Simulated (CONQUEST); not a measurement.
A self-consistent single point of WS2 (P6_3/mmc, 12 atoms in the cell; from Materials Project mp-224, changed as shown).

```xyz
12
Lattice="3.1380 0.0000 0.0000 0.0000 5.4352 0.0000 0.0000 0.0000 12.7899" Properties=species:S:1:pos:R:3 pbc="T T T"
W      0.0000     1.8117     3.1975
W      1.5690     0.9059     9.5925
W      1.5690     4.5293     3.1975
W      0.0000     3.6235     9.5925
S      0.0000     1.8117     8.0551
S      1.5690     0.9059     4.7348
S      1.5690     0.9059     1.6601
S      0.0000     1.8117    11.1298
S      1.5690     4.5293     8.0551
S      0.0000     3.6235     4.7348
S      0.0000     3.6235     1.6601
S      1.5690     4.5293    11.1298
```

Method: CONQUEST 1.3 with PBE, numerical atomic orbitals double-zeta with polarisation (the shipped basis), PseudoDojo norm-conserving potentials made for PBE.

CONQUEST settings:

- basis: DZP
- Diag.MPMeshX, Y, Z: 4 4 2
- potentials: PseudoDojo norm-conserving PBE
- Grid.GridCutoff: 140 Ha
- DM.SolutionMethod: diagon
- Diag.kT: 0.001837 Ha
- Diag.GammaCentred: true
- minE.SCTolerance: 1.0e-06
- SC.MaxIters: 100
- SC.LinearMixingFactor: 0.3
- AtomMove.TypeOfRun: static

Results:

- Number of valence electrons: 104
- Number of bands: 180
- Number of k-points after the program's reduction: 28
- Size of the basis: 180
- Number of SCF iterations: 8
- FFT grid: 32 × 60 × 144
- Free energy E − TS: -10664.7233 eV
- Pressure: 12.92 GPa
- Largest force (vector length): 1.592 eV/Å

Forces (eV/Å):
| atom | Fx | Fy | Fz |
|---|---|---|---|
| W1 | -0.030 | -0.017 | 0.000 |
| W2 | -0.030 | 0.017 | 0.000 |
| W3 | -0.030 | -0.017 | 0.000 |
| W4 | -0.030 | 0.017 | 0.000 |
| S5 | 0.000 | -0.006 | -1.592 |
| S6 | 0.000 | 0.006 | 1.592 |
| S7 | 0.000 | 0.006 | -1.592 |
| S8 | 0.000 | -0.006 | 1.592 |
| S9 | 0.000 | -0.006 | -1.592 |
| S10 | 0.000 | 0.006 | 1.592 |
| S11 | 0.000 | 0.006 | -1.592 |
| S12 | 0.000 | -0.006 | 1.592 |

For comparison: a first run was changed to give this one (lattice scaled by 0.98), and from it to this one the free energy goes up by 50.8 meV/atom, the pressure goes from 1.89 to 12.92 GPa and the largest force goes from 0.360 to 1.592 eV/Å.

Spin-orbit coupling is left out, which matters for bands and gaps with elements this heavy. The program uses no crystal symmetry, so grid and mesh can part values that symmetry would make equal. The atom-centred basis is finite, which shifts total energies, pressures and forces against plane waves. Forces above 1 eV/Å remain at this geometry, of which the finite basis can carry a part. The structure comes from a collection of computed structures, made at another level of theory; the collection holds predicted forms beside known ones. Its lattice was then scaled.

Cost on one core: roughly 2.9 core-minutes.
